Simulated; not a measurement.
NiSb:
```cif
data_Ni2Sb2
_chemical_formula_sum 'Ni2 Sb2'
_space_group_name_H-M_alt 'P 1'
_space_group_IT_number 1
_cell_length_a 3.93007
_cell_length_b 3.93007
_cell_length_c 5.12371
_cell_angle_alpha 90.000
_cell_angle_beta 90.000
_cell_angle_gamma 120.000
loop_
_space_group_symop_operation_xyz
  'x, y, z'
loop_
_atom_site_label
_atom_site_type_symbol
_atom_site_fract_x
_atom_site_fract_y
_atom_site_fract_z
_atom_site_occupancy
Ni1 Ni 0.00000 0.00000 0.00000 1
Ni2 Ni 0.00000 0.00000 0.50000 1
Sb1 Sb 0.33333 0.66667 0.25000 1
Sb2 Sb 0.66667 0.33333 0.75000 1
```

Relaxed with r²SCAN.

Q: Decompose the optical modes at the zone centre into irreducible representations, and say which are infrared and Raman allowed.

A: Point group 6/mmm: Γ_opt = A2u + B1g + B2u + E1u + E2g + E2u. Infrared: A2u, E1u. Raman: E2g.

Q: Assign frequencies (DFPT, r²SCAN in a plane-wave PAW code).

A: E2g 133, E2u 133, B1g 142, A2u 165, E1u 214, B2u 257 cm⁻¹.

Subscripts of B labels follow the axes of the standard setting.

Space group P6_3/mmc (NiAs type). The cell was relaxed with r²SCAN under the symmetry of its start; of distortions, only those at the zone centre were tested. The workflow began spin-polarised and lost its moments. As this level gives no gap, phonon frequencies hold no LO–TO term and depend on the k-mesh and smearing (Fermi–Dirac, 0.1 eV here). Spin–orbit coupling is left out wherever it is not named.

Potentials: the later of the program's two PAW sets.
